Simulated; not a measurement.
A run. Input:

Input:
```yaml
crystal:
  lattice:
    - [6.3929404557, 2.4433050064, 0.0]
    - [-6.3929404557, 2.4433050064, 0.0]
    - [-1.3786460676, 0.0, 5.3790052798]
  atoms:
    - { symbol: Nb, position: [0.100823523, 0.3820508797, 0.7456400005] }
    - { symbol: Nb, position: [0.899176477, 0.6179491203, 0.2543599995] }
    - { symbol: Nb, position: [0.3820508797, 0.100823523, 0.7543599995] }
    - { symbol: Nb, position: [0.6179491203, 0.899176477, 0.2456400005] }
    - { symbol: O, position: [0.1352879982, 0.7239974801, 0.6280081129] }
    - { symbol: O, position: [0.8647120018, 0.2760025199, 0.3719918871] }
    - { symbol: O, position: [0.7239974801, 0.1352879982, 0.8719918871] }
    - { symbol: O, position: [0.2760025199, 0.8647120018, 0.1280081129] }
    - { symbol: O, position: [0.8942742352, 0.8942742352, 0.25] }
    - { symbol: O, position: [0.1057257648, 0.1057257648, 0.75] }
    - { symbol: O, position: [0.5585459191, 0.3372174121, 0.476514546] }
    - { symbol: O, position: [0.4414540809, 0.6627825879, 0.523485454] }
    - { symbol: O, position: [0.3372174121, 0.5585459191, 0.023485454] }
    - { symbol: O, position: [0.6627825879, 0.4414540809, 0.976514546] }
kpoints:
  mp_grid: { grid: [6, 6, 5] }
basis: { xc_grid: 2 }
hamiltonian:
  xc: pbesol
  pseudopotentials: { paw: { folder: ./paw }, kind: paw }
scf:
  occupations: { method: gaussian, width: 0.01 }
relax:
  f_tol: 0.002
  max_steps: 60
  cell: { stress_tol: 0.015 }
output: { eigenvalues: true }
```

Output (shortened):

```
Pseudopotential: Nb, paw, valence charge 13
Pseudopotential: O, paw, valence charge 6
Functional definition: PBEsol
Crystal: 14 atoms, lattice volume = 168.039 Å³
Basis set: ecut = 420 eV, 3287 PW (Γ), exchange–correlation on 96×96×80 points (8 copies of the dense FFT grid, shifted against one another)
Bands: 70, of which v1, the nominal top of the filled ones, is band 56 counted from 1 (55 counted from 0)
Symmetry: 4 space group operations
Space group: C2/c (ITA 15), of the structure as read, at distance tolerance 5.5e-5 Å
k-points: 55 of 180
SCF iter   1: F=—  HF=-23605.396164 eV  |F-HF|=—  |Δ(HF+E_count)|=         —  Δρ=9.32e-2  dr2=1.47e1  ethr=3.10e-3  ⟨swp⟩=6.0  Hψ=14235  notcnv=0  defer=150
preconditioner: auto → Resta (q_TF=auto, 2.550 Å⁻¹)
SCF iter   2: F=—  HF=-23602.995600 eV  |F-HF|=—  |Δ(HF+E_count)|=    2.40e0  Δρ=5.26e-2  dr2=2.23e0  ethr=3.10e-3  ⟨swp⟩=3.0  Hψ=7231  notcnv=0  defer=404
SCF iter   3: F=—  HF=-23602.688631 eV  |F-HF|=—  |Δ(HF+E_count)|=   3.07e-1  Δρ=2.38e-2  dr2=5.38e-1  ethr=1.99e-3  ⟨swp⟩=2.0  Hψ=5462  notcnv=0  defer=404
SCF iter   4: F=—  HF=-23602.695868 eV  |F-HF|=—  |Δ(HF+E_count)|=   7.24e-3  Δρ=1.30e-2  dr2=2.62e-1  ethr=4.81e-4  ⟨swp⟩=2.8  Hψ=6697  notcnv=0  defer=403
SCF iter   5: F=—  HF=-23602.659565 eV  |F-HF|=—  |Δ(HF+E_count)|=   3.63e-2  Δρ=2.40e-3  dr2=1.04e-2  ethr=2.34e-4  ⟨swp⟩=2.0  Hψ=5176  notcnv=0  defer=407
SCF iter   6: F=—  HF=-23602.662562 eV  |F-HF|=—  |Δ(HF+E_count)|=   3.00e-3  Δρ=8.31e-4  dr2=1.50e-3  ethr=9.29e-6  ⟨swp⟩=2.0  Hψ=5474  notcnv=0  defer=407
SCF iter   7: F=—  HF=-23602.662846 eV  |F-HF|=—  |Δ(HF+E_count)|=   2.84e-4  Δρ=2.73e-4  dr2=1.59e-4  ethr=1.34e-6  ⟨swp⟩=2.1  Hψ=5069  notcnv=0  defer=407
SCF iter   8: F=—  HF=-23602.662907 eV  |F-HF|=—  |Δ(HF+E_count)|=   6.16e-5  Δρ=9.91e-5  dr2=1.79e-5  ethr=1.42e-7  ⟨swp⟩=2.1  Hψ=5581  notcnv=0  defer=407
SCF iter  11: F=-23602.663047 eV  HF=-23602.663047 eV  |F-HF|=2.99e-9  |Δ(HF+E_count)|=   1.37e-7  Δρ=2.08e-6  dr2=8.22e-9  ethr=8.93e-11  ⟨swp⟩=10.9  Hψ=16281  notcnv=0
SCF 1 converged in 11 iterations: F = -23602.663047 eV  dr2 = 8.22e-9
relax step   1: F+E_penalty+E_count = -23602.66304685 eV  Δ(F+E_penalty+E_count) = +0.000e0 eV  max|allowed force component| = 7.068e-3 eV/Å  Δτ_max = 0.0000 Å  P = -0.009 GPa  Ω = 168.039 Å³  (11 SCF iters, dr2 threshold 1.00e-7 eV, accepted)
Crystal: 14 atoms, lattice volume = 168.038 Å³
iter 1 solved again at ethr=3.02e-9 eV; its pass at ethr=3.10e-3 eV (dr2=3.38e-6 eV) is discarded
SCF iter   1: F=—  HF=-23602.663049 eV  |F-HF|=—  |Δ(HF+E_count)|=         —  Δρ=6.73e-5  dr2=3.10e-6  ethr=3.02e-9  ⟨swp⟩=2.7  Hψ=14487  notcnv=0
preconditioner: auto → Resta (q_TF=auto, 2.550 Å⁻¹)
SCF iter   2: F=—  HF=-23602.663055 eV  |F-HF|=—  |Δ(HF+E_count)|=   6.19e-6  Δρ=3.32e-5  dr2=9.18e-7  ethr=2.77e-9  ⟨swp⟩=2.0  Hψ=5187  notcnv=0
SCF iter   3: F=—  HF=-23602.663055 eV  |F-HF|=—  |Δ(HF+E_count)|=   8.25e-8  Δρ=1.69e-5  dr2=2.66e-7  ethr=8.19e-10  ⟨swp⟩=2.1  Hψ=5597  notcnv=0
SCF iter   4: F=—  HF=-23602.663055 eV  |F-HF|=—  |Δ(HF+E_count)|=   3.10e-8  Δρ=2.15e-6  dr2=1.04e-8  ethr=2.37e-10  ⟨swp⟩=2.1  Hψ=5749  notcnv=0
SCF iter   5: F=—  HF=-23602.663055 eV  |F-HF|=—  |Δ(HF+E_count)|=   1.13e-9  Δρ=1.58e-6  dr2=3.53e-9  ethr=2.79e-12  ⟨swp⟩=6.5  Hψ=14219  notcnv=0
SCF iter   6: F=-23602.663055 eV  HF=-23602.663055 eV  |F-HF|=7.64e-11  |Δ(HF+E_count)|=  4.58e-10  Δρ=4.94e-7  dr2=4.13e-10  ethr=2.79e-12  ⟨swp⟩=4.0  Hψ=11098  notcnv=0
SCF 2 converged in 6 iterations: F = -23602.663055 eV  dr2 = 4.13e-10
relax step   2: F+E_penalty+E_count = -23602.66305538 eV  Δ(F+E_penalty+E_count) = -8.532e-6 eV  max|allowed force component| = 1.217e-3 eV/Å  Δτ_max = 0.0004 Å  P = +0.002 GPa  Ω = 168.038 Å³  energy of the carried Pulay correction = +2.898e-6 eV  (6 SCF …
Crystal: 14 atoms, lattice volume = 168.038 Å³
iter 1 solved again at ethr=2.87e-8 eV; its pass at ethr=3.10e-3 eV (dr2=3.21e-5 eV) is discarded
SCF iter   1: F=—  HF=-23602.662916 eV  |F-HF|=—  |Δ(HF+E_count)|=         —  Δρ=2.56e-6  dr2=1.03e-9  ethr=2.87e-8  ⟨swp⟩=4.2  Hψ=28030  notcnv=0
preconditioner: auto → Resta (q_TF=auto, 2.550 Å⁻¹)
SCF iter   2: F=—  HF=-23602.663052 eV  |F-HF|=—  |Δ(HF+E_count)|=   1.37e-4  Δρ=1.32e-6  dr2=3.66e-10  ethr=1.00e-12  ⟨swp⟩=3.7  Hψ=9695  notcnv=0
SCF iter   3: F=—  HF=-23602.663052 eV  |F-HF|=—  |Δ(HF+E_count)|=   1.26e-8  Δρ=6.39e-7  dr2=1.09e-10  ethr=1.00e-12  ⟨swp⟩=1.0  Hψ=3850  notcnv=0
SCF iter   4: F=—  HF=-23602.663052 eV  |F-HF|=—  |Δ(HF+E_count)|=   3.81e-9  Δρ=1.07e-7  dr2=2.22e-11  ethr=1.00e-12  ⟨swp⟩=1.0  Hψ=3850  notcnv=0
SCF iter   5: F=-23602.663052 eV  HF=-23602.663052 eV  |F-HF|=3.64e-11  |Δ(HF+E_count)|=  2.18e-11  Δρ=8.16e-8  dr2=5.61e-12  ethr=1.00e-12  ⟨swp⟩=5.2  Hψ=15084  notcnv=0
SCF 3 converged in 5 iterations: F = -23602.663052 eV  dr2 = 5.61e-12
relax step   3: F+E_penalty+E_count = -23602.66305241 eV  Δ(F+E_penalty+E_count) = +2.966e-6 eV  max|allowed force component| = 1.218e-3 eV/Å  Δτ_max = 0.0000 Å  P = +0.002 GPa  Ω = 168.038 Å³  stress off target by 9.11e-3 GPa  SCF on the basis re-selected at …
basis re-selected at this cell: Δ(F+E_penalty+E_count) = +2.966e-6 eV, ΔP =  0.000 GPa vs the last step
the relaxation is at rest under the 4 symmetry operations that the run kept from its start: a minimum is not shown …
SCF converged after 5 iterations
Stability not checked: this state was not tested for a lower state beside it, because too few of the mixer's solves of this state at the end of the SCF gave a …
Free energy (F): -23602.663052 eV
Harris-Foulkes:  -23602.663052 eV  (|F-HF|=3.64e-11)
Internal energy: -23602.663052 eV  (E = F + TS)
E sigma→0 (E₀):  -23602.663052 eV
Fermi energy:    9.523280 eV
--- Per-component energies (eV) ---
  E_band       = -730.755804
  E_kinetic    = 3167.903710
  E_local      = -7348.054562  (includes V_loc(G=0)·N_el)
  E_nonlocal   = 890.406877
  E_hartree    = 2580.519188
  E_xc         = -1363.342051
  E_vxc        = -1704.131691  (∫ρ·V_xc dr)
  E_paw        = -13666.839149  (= ΣΔE_a)
  E_vpaw       = -897.926375  (= ΣTr[D̂ρ^β])
  E_aug_tail   = 0.007858  (compensation charges beyond the density's cutoff)
  E_ewald      = -7864.372640
  E_core_change = 1.107717  (= ΣΔE_core)
  E_smearing   =  0.000000  (= −TS)
  E_closure    =  0.000000  (closes the sum)
  Σ components = -23602.663052   (vs F -23602.663052, Δ=0.00e0)
  [band-id]    e_kinetic+e_local+e_nonlocal+2·e_hartree+e_vxc+e_vpaw+e_augmentation_tail = -730.755806   (vs E_band -730.755804, Δ=-2.07e-6)
--- Forces (eV/Å), atoms counted from 1 ---
  atom   1  Nb     0.00056556    -0.00077797     0.00050761
  atom   2  Nb    -0.00056556     0.00077797    -0.00050761
  atom   3  Nb    -0.00056556    -0.00077797    -0.00050761
  atom   4  Nb     0.00056556     0.00077797     0.00050761
  atom   5  O     -0.00090559     0.00121845     0.00091170
  atom   6  O      0.00090559    -0.00121845    -0.00091170
  atom   7  O      0.00090559     0.00121845    -0.00091170
  atom   8  O     -0.00090559    -0.00121845     0.00091170
  atom   9  O      0.00000000    -0.00059321     0.00000000
  atom  10  O      0.00000000     0.00059321     0.00000000
  atom  11  O      0.00005930    -0.00040673     0.00061189
  atom  12  O     -0.00005930     0.00040673    -0.00061189
  atom  13  O     -0.00005930    -0.00040673    -0.00061189
  atom  14  O      0.00005930     0.00040673     0.00061189
  max |Σ_I F_I| component: 8.67e-19 eV/Å
--- Stress (GPa, compression-positive) ---
        0.004263       0.000000      -0.007645
        0.000000       0.004903       0.000000
       -0.007645       0.000000      -0.002952
  P = ⅓ Tr σ = 0.0021 GPa (0.021 kbar)
--- Band table (eV; the first three rows and the last of 55) ---
  k-point 0: bands = ["-46.1833", "-46.1644", "-46.1633", "-46.1611", "-22.6424", "-22.6119", "-22.6062", "-22.5868", "-22.5179", "-22.4465", "-22.3578", "-22.3144", "-22.3101", "-22.2984", "-22.2874", "-22.2551", "-9.2780", "-8.5847", "-8.5228", "-8.3441", …
  k-point 1: bands = ["-46.1817", "-46.1663", "-46.1638", "-46.1603", "-22.6268", "-22.6042", "-22.5918", "-22.5705", "-22.5171", "-22.4590", "-22.3707", "-22.3417", "-22.3147", "-22.3070", "-22.2819", "-22.2548", "-9.1639", "-8.5433", "-8.4277", "-8.2799", …
  k-point 2: bands = ["-46.1774", "-46.1717", "-46.1623", "-46.1607", "-22.5966", "-22.5897", "-22.5566", "-22.5329", "-22.5232", "-22.4894", "-22.3943", "-22.3840", "-22.3287", "-22.3241", "-22.2699", "-22.2592", "-8.8715", "-8.5791", "-8.2032", "-8.1493", …
  k-point 54: bands = ["-46.1740", "-46.1702", "-46.1657", "-46.1622", "-22.5878", "-22.5737", "-22.5466", "-22.5423", "-22.4637", "-22.4435", "-22.3955", "-22.3859", "-22.3604", "-22.3548", "-22.3075", "-22.2935", "-8.6602", "-8.4247", "-8.3012", "-8.2537", …
--- Relaxed structure (2 steps of the walk, 2 accepted, 1 SCFs on fresh bases) ---
  F+E_penalty+E_count = -23602.66305241 eV   max|allowed force component| = 1.218e-3 eV/Å   (the final SCF, on the basis selected at the relaxed cell)
  cell:  # Å, volume = 168.0380 Å³
    - [6.392795296402716, 2.443364922129813, 0.0005529833037157536]
    - [-6.392795296402716, 2.443364922129813, -0.0005529833037157536]
    - [-1.3781494849356217, 0.0, 5.378841698902866]
  atoms:
    - { symbol: Nb, position: [0.10078630439551374, 0.38205381749665107, 0.7456602826753768] }
    - { symbol: Nb, position: [0.8992136956044866, 0.6179461825033493, 0.2543397173246233] }
    - { symbol: Nb, position: [0.382053817496651, 0.10078630439551378, 0.7543397173246232] }
    - { symbol: Nb, position: [0.6179461825033493, 0.8992136956044866, 0.2456602826753768] }
    - { symbol: O, position: [0.13524359834138144, 0.7239690148140895, 0.6279799200174061] }
    - { symbol: O, position: [0.8647564016586188, 0.2760309851859109, 0.372020079982594] }
    - { symbol: O, position: [0.7239690148140895, 0.13524359834138133, 0.8720200799825941] }
    - { symbol: O, position: [0.2760309851859109, 0.8647564016586189, 0.12797992001740596] }
    - { symbol: O, position: [0.8942096240269547, 0.8942096240269547, 0.25] }
    - { symbol: O, position: [0.10579037597304564, 0.10579037597304564, 0.7499999999999999] }
    - { symbol: O, position: [0.558624147228603, 0.33725333232698473, 0.47653311001865073] }
    - { symbol: O, position: [0.4413758527713972, 0.6627466676730156, 0.5234668899813494] }
    - { symbol: O, position: [0.3372533323269848, 0.5586241472286031, 0.023466889981349374] }
    - { symbol: O, position: [0.6627466676730156, 0.4413758527713971, 0.9765331100186508] }
```

Cost: around 80 core-seconds (rough) on shared cores.

The first step of the workflow began from a Materials Project structure, measured or hypothetical; the Crystallography Open Database files this formula in space group No. 15, but the cells were not matched. Its standing as an ambient phase is unchecked. Symmetry was held in the PBEsol relaxation; its stability against distortions is not shown here. The run is not spin-polarised. Spin–orbit coupling is left out wherever it is not named.

Potentials: the earlier of the program's two PAW sets. The files were generated under PBE; for other functionals the program regenerates the frozen cores, and for LDA and PBEsol the local potential too.

The program is a plane-wave DFT code.
